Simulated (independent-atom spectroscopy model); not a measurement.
**Ion backscattering of Pr₂Fe₁₇**

Material: Pr₂Fe₁₇, density 7.652 g/cm³ (from a DFT-relaxed cell). Simulated ion backscattering from a thin film (Rutherford cross sections with L'Ecuyer screening, mean atomic weights, no energy loss or resonances); ideal resolution, and atoms about as light as the ion give no peak.

Input settings:

```yaml
task: "rbs"
elements: ["Pr", "Fe"]
counts: [2, 17]
density: 7.652   # g/cm^3
ion: "He"
ion_energy: 2.0   # MeV
scattering_angle: 150   # deg
```

Conditions: 2 MeV ⁴He ions, scattering angle 150°.

```
energy (keV)  assignment  relative intensity  kinematic factor  cross section (b/sr)
        1530          Fe               100.0            0.7649                 0.993
        1799          Pr                60.6            0.8994                  5.11
```

Question: How do the shares of the listed intensity compare with the atomic fractions?

Answer: Fe: 62.3 % of the intensity, 89.5 % of the atoms; Pr: 37.7 % of the intensity, 10.5 % of the atoms. The Rutherford cross section grows roughly as Z².
